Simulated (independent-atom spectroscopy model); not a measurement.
X-ray fluorescence of ZnH₂SO₅

Material: ZnH₂SO₅, density 3.223 g/cm³ (from a DFT-relaxed cell). Simulated primary fluorescence of a thick homogeneous sample (Sherman equation, xraylib cascade cross sections); no secondary enhancement or detector response. Only a fixed set of main lines is modelled (Kα, Kβ; from Sc Lℓ, Lη, Lα, Lβ1-4,6,15, Lγ1-3; from Gd Mα and Mβ, which are rough), and Siegbahn partners within 80 eV are merged at their weighted mean. Lines under 1 keV or 0.3 % are left out.

Input settings:

```yaml
task: "xrf"
elements: ["Zn", "H", "S", "O"]
counts: [1, 2, 1, 5]
density: 3.223   # g/cm^3
photon_energy: 15.0   # keV
incidence_angle: 60   # deg
take_off_angle: 40   # deg
```

Conditions: 15 keV photons, incidence 60°, take-off 40° from the surface.

```
energy (keV)  assignment  relative intensity  depth (μm)
       8.631    Zn Kα1,2               100.0          33
       9.572    Zn Kβ1,3                16.1          39
```

The depth is the 1/e sampling depth of each line in this geometry.

No peak is listed for H, S, O: its lines are not excited, lie outside the range or fall under the cut.
